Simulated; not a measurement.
Taking H out of BaH2

Theory: DFT PBE, scalar-relativistic, plane waves, PAW.

Plane waves to 420 eV, a k mesh through Γ of 6×6×4 on the computed 6-atom cell and Gaussian smearing (0.02 eV); no spin polarisation for the host; each changed cell takes a mesh and smearing chosen by its own gap and starts from the host's moments or customary ones, or runs without spin. Cells and atoms are relaxed to the nearest stationary point that keeps the symmetry of their start (forces under 0.02 to 0.04 eV/Å, stress under 0.1 to 0.2 GPa); energies are at zero smearing, without zero-point or thermal terms.

Relaxed BaH2 (gap on the mesh 1.78 eV):

```xyz
6
Lattice="4.4372 0.0000 0.0000 -2.2186 3.8427 0.0000 0.0000 0.0000 6.0299" Properties=species:S:1:pos:R:3 pbc="T T T"
Ba    2.2186    1.2809    4.5224
Ba    0.0000    2.5618    1.5075
H     0.0000    2.5618    4.5224
H     2.2186    1.2809    1.5075
H     0.0000    0.0000    3.0149
H     0.0000    0.0000    0.0000
```

Cases, by atom numbers of the cell above: (1) atoms 3, 4, 5, 6 removed; (2) atoms 3, 4 removed; (3) atoms 5, 6 removed; (4) atom 4 removed; (5) atoms 3, 4, 5 removed.

The table gives for each case the energy to move one H into half an H2 molecule and the change of the cell.

```
case formula energy per H (eV)  ΔV (%) principal strains (%) space group
   1       Ba               0.74   +23.5        +21.8 +0.7 +0.7     P6_3/mmc
   2      BaH               0.99    -0.7         +9.6 -4.8 -4.8     P6_3/mmc
   3      BaH               0.89    +9.9         +8.3 +8.3 -6.3     P6_3/mmc
   4    Ba2H3               1.07    +0.5         +2.5 -0.9 -0.9        P-6m2
   5     Ba2H               0.82    +9.4        +16.3 -3.0 -3.0        P-3m1
```

Step by step, from the lower of at most two arrangements at each filling: 1.00 → 0.75 costs 1.07 eV per H; 0.75 → 0.50 costs 0.71 eV per H; 0.50 → 0.25 costs 0.67 eV per H; 0.25 → 0.00 costs 0.50 eV per H. Where a step costs less than the one before it, this arrangement lies above the line between its neighbours; others weren't tried.

Emptied cells are the nearest stationary points that keep their symmetry and need not be the stable phases of those compositions.

Spin-orbit coupling is left out.

Time and hardware: 9 of the runs behind this (PBE cell relaxation; inputs of 2 to 6 atoms) needed 6 to 35 s of wall time each (median 11 s), on 2 threads of Intel Xeon Platinum 8259CL (Skylake/Cascade Lake). Launch command: `dft run input.yaml --threads 2 --pin off --max-ram 5120MiB --backend cpu --events-out ev --progress --plain --runs-dir out`. The machines were shared, so the times are rough. The program was a development build.
